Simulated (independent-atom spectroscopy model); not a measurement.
## X-ray reflectivity of CuO / Si

Calculated: specular X-ray reflectivity by Parratt recursion with Névot-Croce roughness and Henke factors; no beam divergence or background; θ is the grazing angle of incidence, not 2θ. Photon energy 8047.8 eV; layers from the top.

| layer | density (g/cm³) | thickness (nm) | roughness of its top (nm) |
| --- | --- | --- | --- |
| CuO | 6.27 | 18.2 | 0.22 |
| Si | 2.33 | substrate | 0.38 |

| θ (°) | log₁₀ R |
| --- | --- |
| 0.1 | 0.00 |
| 0.15 | -0.01 |
| 0.2 | -0.01 |
| 0.25 | -0.02 |
| 0.3 | -0.05 |
| 0.35 | -0.20 |
| 0.4 | -1.21 |
| 0.45 | -1.32 |
| 0.5 | -1.23 |
| 0.55 | -1.79 |
| 0.6 | -2.71 |
| 0.65 | -2.02 |
| 0.7 | -1.98 |
| 0.75 | -2.39 |
| 0.8 | -3.30 |
| 0.85 | -2.73 |
| 0.9 | -2.50 |
| 0.95 | -2.69 |
| 1 | -3.34 |
| 1.05 | -3.54 |
| 1.1 | -3.03 |
| 1.15 | -2.98 |
| 1.2 | -3.30 |
| 1.25 | -4.03 |
| 1.3 | -3.67 |
| 1.35 | -3.35 |
| 1.4 | -3.41 |
| 1.45 | -3.84 |
| 1.5 | -4.37 |
| 1.55 | -3.86 |
| 1.6 | -3.66 |
| 1.65 | -3.81 |
| 1.7 | -4.31 |
| 1.75 | -4.52 |
| 1.8 | -4.08 |
| 1.85 | -3.97 |
| 1.9 | -4.18 |
| 1.95 | -4.70 |
| 2 | -4.65 |
| 2.05 | -4.30 |

The reflectivity stays below one half from 0.4° on. Away from its ends the grid shows 8 minima deeper than 0.02 in log₁₀ R, and log₁₀ R is -4.3 at 2.05°.
